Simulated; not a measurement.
AgBr:
```xyz
2
Lattice="0.0000 2.8924 2.8924 2.8924 0.0000 2.8924 2.8924 2.8924 0.0000" Properties=species:S:1:pos:R:3 pbc="T T T"
Ag     2.8924     2.8924     2.8924
Br     0.0000     0.0000     0.0000
```

Relaxed with r²SCAN.

Problem. Give the Bader charges and basin volumes of the independent atoms, DFT-r²SCAN with PAW potentials.

Solution. 

```json
[
 {"atom": "Ag1", "Bader charge (e)": "+0.54", "Bader volume (Å³)": "20.1"},
 {"atom": "Br2", "Bader charge (e)": "-0.54", "Bader volume (Å³)": "28.3"}
]
```

Space group Fm-3m (rock salt). Symmetry was held in the r²SCAN relaxation. No spin polarisation was allowed.

Potentials: the later of the program's two PAW sets.
